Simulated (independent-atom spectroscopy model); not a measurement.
Model calculation of the refractive index n = 1 − δ + i β from Henke atomic scattering factors, independent atoms; the tables cover 30 eV to 30 keV.

The intended calculation: Ba₂ZnTe₃, density 5.362 g/cm³, photon energy 1740 eV.

Question: This was typed. What does the program do?

```yaml
formula: Ba2ZnTe3
density: -5.362   # g/cm3
photon_energy: 1740   # eV
```

Answer: It refuses the input: density must be positive. The density has a minus sign. The sound input gives δ = 2.701e-04 and β = 8.793e-05.
